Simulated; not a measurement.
Given:

TePb:
Space group Fm-3m (No. 225); a = 6.3808 Å, b = 6.3808 Å, c = 6.3808 Å, α = 90.00°, β = 90.00°, γ = 90.00°

| atom | site | symmetry | x | y | z |
|---|---|---|---|---|---|
| Te | 4a | m-3m | 0.0000 | 0.0000 | 0.0000 |
| Pb | 4b | m-3m | 0.5000 | 0.5000 | 0.5000 |
(The calculation used a cell of 2 atoms; values per cell refer to that cell.)

This is the LDA-relaxed structure.

Question: All from plane-wave PAW LDA, unless another level is named. Predict the band gap.

Answer: 0.58 eV (direct).

Question: Predict the electron effective mass.

Answer: 0.094, 0.094, 0.25 mₑ (principal values).

Question: Give the hole effective mass.

Answer: 0.065, 0.065, 0.35 mₑ (principal values).

Question: Next, the formation energy from the elements (no fitted shifts)?

Answer: -356 meV/atom.

Question: Predict the valence-band maximum.

Answer: at L.

The LDA relaxation kept the symmetry of its start. The references are the lowest solids computed at this level, not always the standard phases. Spin–orbit coupling is left out wherever it is not named.

Potentials: the earlier of the program's two PAW sets. The files were generated under PBE; for other functionals the program regenerates the frozen cores, and for LDA and PBEsol the local potential too.
